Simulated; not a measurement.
An input:

Input:
```yaml
crystal:
  lattice:
    - [3.4032021022, 1.9643092858, 0.0]
    - [-3.4032021022, 1.9643092858, 0.0]
    - [-2.273499389, 0.0, 3.2122934578]
  atoms:
    - { symbol: Ge, position: [0.5, 0.5, 0.0] }
    - { symbol: Se, position: [0.0, 0.0, 0.5] }
kpoints:
  mp_grid: { grid: [6, 6, 6] }
hamiltonian:
  xc: hse06
  pseudopotentials: { kind: paw }
scf:
  occupations: { method: gaussian, width: 0.01 }
relax:
  f_tol: 0.01
  max_steps: 60
  cell: { stress_tol: 0.016 }
output: { eigenvalues: true }
```

### Question
How many symmetry operations and irreducible k-points will the run report?

### Answer
4 operations, 68 of 216 k-points.

### Question
With a cutoff of 420 eV, how many plane waves at Γ?

### Answer
869.

It took around 9 core-minutes (rough) on shared server cores.

The input cell is rock salt with a slight monoclinic distortion, hence only 4 symmetry operations. It relaxed to space group Fm-3m (rock salt) within tolerance. A made-up cell: these elements were put on the sites of a structure type; the Crystallography Open Database copy checked does not list it. It is not the phase usual at ambient conditions (space group No. 62). The HSE06 relaxation kept the 4 operations of its start; whether a distortion lowers the energy is not shown.

Potentials: the later of the program's two PAW sets.

The program is a plane-wave DFT code.
